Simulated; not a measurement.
Q: Write an input for a single-point calculation of ThAs with PBEsol (scalar-relativistic), a cutoff of 420 eV (density cutoff 4 times that), a Γ-centred 4×4×4 mesh and Gaussian smearing of 0.05 eV, without spin polarisation. Forces, stress and eigenvalues are wanted. The structure:
```
CELL_PARAMETERS angstrom
4.9997001921 0.0000000000 0.0000000000
0.0000000000 4.9997001921 0.0000000000
0.0000000000 0.0000000000 6.2246384558
ATOMIC_POSITIONS crystal
Th 0.0000000000 0.5000000000 0.0000000000
Th 0.5000000000 0.0000000000 0.5000000000
As 0.0000000000 0.0000000000 0.2500000000
As 0.0000000000 0.0000000000 0.7500000000
```

A: 
```yaml
crystal:
  lattice:
    - [4.9997001921, 0.0, 0.0]
    - [0.0, 4.9997001921, 0.0]
    - [0.0, 0.0, 6.2246384558]
  atoms:
    - { symbol: Th, position: [0.0, 0.5, 0.0] }
    - { symbol: Th, position: [0.5, 0.0, 0.5] }
    - { symbol: As, position: [0.0, 0.0, 0.25] }
    - { symbol: As, position: [0.0, 0.0, 0.75] }
basis:
  ecutwfc: 420
  ecutrho_ratio: 4
kpoints:
  mp_grid: { grid: [4, 4, 4] }
hamiltonian:
  xc: pbesol
scf:
  occupations: { method: gaussian, width: 0.05 }
output:
  forces: true
  stress: true
  eigenvalues: true
```

Run as written, it has 54 valence electrons, 3065 plane waves at Γ, 16 symmetry operations and 18 irreducible k-points; it took 8 SCF iterations in all. 

The start was a prototype's sites filled with these elements. The Crystallography Open Database lists the compound in space group Fm-3m (rock salt), so this is a trial structure.

The PBEsol single point behind this (4 atoms in its input) took 2.5 s (wall time) on 4 threads (processor not recorded). The program was a development build.
